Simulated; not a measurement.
# Relaxing an invented ZnSnO2 structure

All numbers below come from DFT PBE, scalar-relativistic, plane waves, PAW. Cutoff 420 eV, Gaussian smearing, Γ-centred meshes. Cell and atoms relax first on a coarse mesh and then on a converged one. In between, the cell is made exact in the group found at 0.06 Å. The steps can't lower the symmetry of their start. No spin polarisation.

The cell of ZnSnO2 is invented: random cell by space group and Wyckoff sites (P6/mmm, No. 191). The dimensions are guesses.

```cif
data_structure
_symmetry_space_group_name_H-M 'P 1'
_symmetry_Int_Tables_number 1
_cell_length_a 3.4729
_cell_length_b 3.4729
_cell_length_c 6.7633
_cell_angle_alpha 90.000
_cell_angle_beta 90.000
_cell_angle_gamma 120.000
_cell_volume 70.64
loop_
_atom_site_label
_atom_site_type_symbol
_atom_site_fract_x
_atom_site_fract_y
_atom_site_fract_z
_atom_site_occupancy
Zn1 Zn 0.00000 0.00000 0.50000 1
Sn1 Sn 0.00000 0.00000 0.00000 1
O1 O 0.00000 0.00000 0.72248 1
O2 O 0.00000 0.00000 0.27752 1
```

Energies over the elements count from the elements' standard structures at the same level (O₂ as a molecule), with no fitted energy shifts. The references include grey tin.

Q: What does it relax into?

A: The symmetry stays P6/mmm (No. 191). The volume per atom grows by 133.5 %, from 17.7 to 41.2 Å³. The shortest distance goes from 1.50 Å (Zn–O) to 1.76 Å (Zn–O). The ratio c/a of the conventional cell changes by a factor of 0.79. The energy falls by about 0.66 eV/atom (the start's value is from the coarse mesh). Conventional cell: a = 4.995 Å, c = 7.637 Å. Around Zn lie 2 O at 1.76 Å; Sn has 2 O at 2.06 Å; O is surrounded by 1 Zn at 1.76 Å and 1 Sn at 2.06 Å.

```yaml
crystal:
  lattice:
    - [4.99464, 0.00000, 0.00000]
    - [-2.49732, 4.32548, 0.00000]
    - [0.00000, 0.00000, 7.63651]
  atoms:
    - { symbol: Zn, position: [0.00000, 0.00000, 0.50000] }
    - { symbol: Sn, position: [0.00000, 0.00000, 0.00000] }
    - { symbol: O, position: [0.00000, 0.00000, 0.73087] }
    - { symbol: O, position: [0.00000, 0.00000, 0.26913] }
```

Q: Give its energy and gap.

A:

| Property | Result |
| --- | --- |
| Formation energy | −0.532 eV/atom |
| Gap on the 6×6×4 mesh of the 4-atom cell | 1.31 eV |

The last run used Gaussian smearing of 0.02 eV. Weakly bound directions are ill-defined at this level, which has no dispersion term. Kohn–Sham gaps at this level usually fall short of measured ones. A structure relaxed within its symmetry needn't be a true minimum. In all, the 4 runs took 11 min on 1 thread of Intel(R) Xeon(R) Processor @ 2.70GHz, on a shared host. Another cell of ZnSnO2 relaxed alike, in P-4m2, lies 0.52 eV/atom lower, so this cell isn't the stable form at this level.
